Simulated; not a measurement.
CeO2:
```yaml
crystal:
  lattice:
    - [0.00000, 2.67933, 2.67933]
    - [2.67933, 0.00000, 2.67933]
    - [2.67933, 2.67933, 0.00000]
  atoms:
    - { symbol: Ce, position: [0.00000, 0.00000, 0.00000] }
    - { symbol: O, position: [0.25000, 0.25000, 0.25000] }
    - { symbol: O, position: [0.75000, 0.75000, 0.75000] }
```

Relaxed with LDA. Special points in fractions of this cell's reciprocal vectors: Γ (0.000, 0.000, 0.000); X (0.500, 0.000, 0.500); U (0.625, 0.250, 0.625); K (0.375, 0.375, 0.750); L (0.500, 0.500, 0.500); W (0.500, 0.250, 0.750).

**Question.** List the band energies nearest the valence-band maximum at these points for plane-wave PAW LDA.

**Answer.** In eV from the valence-band maximum; about four levels below and three above (degenerate sets whole), none deeper than 8.9 eV; points with the same levels are listed once.

| k | below | above |
|---|---|---|
| Γ | -4.13 -4.13 -4.13 -0.70 -0.70 -0.70 | 2.36 2.36 2.36 |
| X | -1.21 -1.21 -0.90 -0.90 -0.71 | 2.04 2.19 2.19 |
| U | -1.56 -1.34 -0.85 -0.36 | 2.11 2.22 2.23 |
| L | -1.33 -1.30 -0.85 -0.85 | 2.02 2.22 2.22 |
| W | -1.12 -1.12 -0.83 -0.77 | 2.10 2.24 2.24 |

Space group Fm-3m (fluorite). The LDA relaxation kept the symmetry of its start; phonons on a q-mesh show no instability. The run is not spin-polarised. The 4f shell is in the valence. No Hubbard U is applied. Spin–orbit coupling is left out wherever it is not named.

Potentials: the later of the program's two PAW sets.
